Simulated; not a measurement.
V₂O₃ (corundum)

```xyz
10
Lattice="2.4866 1.4357 4.6698 -2.4866 1.4357 4.6698 0.0000 -2.8713 4.6698" Properties=species:S:1:pos:R:3 pbc="T T T"
V      0.0000     0.0000    11.8719
V      0.0000     0.0000     9.1423
V      0.0000     0.0000     2.1376
V      0.0000     0.0000     4.8671
O     -0.9363    -1.4357     5.8373
O      1.7115    -0.0930     5.8373
O     -0.7752     1.5287     5.8373
O      0.9363     1.4357     8.1722
O     -1.7115     0.0930     8.1722
O      0.7752    -1.5287     8.1722
```

Equation-of-state scan: isotropic scaling of the cell above, V₀ being its volume. The atoms relax within the cell's symmetry.

All values below come from r2SCAN (plane waves to 500 eV, PAW, scalar-relativistic). k mesh 11×11×11 (Γ-centred), Fermi-Dirac smearing 0.05 eV. Energies are smeared free energies. At this level the bands of V2O3 touch or barely overlap. Relaxed V2O3 ends ferromagnetic. V2O3 is run spin-polarised and with no Hubbard U. V2O3 was relaxed with its symmetry unable to fall. The magnetic order is the one the run started from; other orders were not tried. ΔE is measured from the relaxed starting cell.

```tsv
V/V₀	ΔE (meV/atom)
0.940	[?]
0.955	16
0.970	7
0.985	2
1.000	0
1.015	2
1.030	6
1.045	14
1.060	24
```

**Question.** Fill in the missing entries.

**Answer.** 
- 0.940, ΔE (meV/atom): 29

(Under strain, the slope of the energy per volume gives the stress and its curvature an elastic modulus.)
